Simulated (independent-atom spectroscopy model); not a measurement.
# SmSi₂Pt₂: ion backscattering

Material: SmSi₂Pt₂, density 11.331 g/cm³ (from a DFT-relaxed cell). Calculated for a thin film: kinematic factor at the mean atomic weight, Rutherford cross section in the laboratory frame with L'Ecuyer screening, area = atoms × cross section. Energy loss, isotope splitting and nuclear resonances are left out, resolution is ideal, and atoms about as light as the ion give no peak.

Conditions: 3 MeV ⁷Li ions, scattering angle 150°.

```
energy (keV)  assignment  relative intensity  kinematic factor  cross section (b/sr)
        1156          Si                 2.9            0.3853                 0.260
        2520          Sm                31.7            0.8401                  5.63
        2623          Pt               100.0            0.8743                  8.88
```

Problem. How do the shares of the listed intensity compare with the atomic fractions?

Solution. Pt: 74.3 % of the intensity, 40.0 % of the atoms; Sm: 23.5 % of the intensity, 20.0 % of the atoms; Si: 2.2 % of the intensity, 40.0 % of the atoms. The Rutherford cross section grows roughly as Z².
